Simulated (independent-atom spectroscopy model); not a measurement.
X-ray reflectivity of BaTiO₃ / IrO₂ / Si

Model calculation of the specular X-ray reflectivity by Parratt recursion with Névot-Croce roughness and Henke factors; no beam divergence or background; θ is the grazing angle of incidence, not 2θ. Photon energy 8047.8 eV; layers from the top.

```
 layer  density (g/cm³)  thickness (nm)  roughness of its top (nm)
BaTiO₃             5.99            54.8                       0.77
  IrO₂            11.62            10.7                       0.28
    Si             2.33       substrate                       0.89
```

```
θ (°)  log₁₀ R
 0.06    -0.02
 0.07    -0.02
 0.08    -0.02
 0.09    -0.03
  0.1    -0.03
 0.11    -0.03
 0.12    -0.04
 0.13    -0.04
 0.14    -0.05
 0.15    -0.05
 0.16    -0.05
 0.17    -0.06
 0.18    -0.06
 0.19    -0.07
  0.2    -0.07
 0.21    -0.08
 0.22    -0.09
 0.23    -0.09
 0.24    -0.10
 0.25    -0.11
 0.26    -0.12
 0.27    -0.13
 0.28    -0.15
 0.29    -0.17
  0.3    -0.20
 0.31    -0.24
 0.32    -0.30
 0.33    -0.39
 0.34    -0.51
 0.35    -0.65
 0.36    -0.82
 0.37    -0.83
 0.38    -0.87
 0.39    -1.19
  0.4    -1.37
 0.41    -1.03
 0.42    -0.99
 0.43    -1.33
 0.44    -2.29
 0.45    -1.46
```

The reflectivity stays below one half from 0.33° on. Away from its ends the grid shows 2 minima deeper than 0.02 in log₁₀ R, and log₁₀ R is -1.5 at 0.45°.
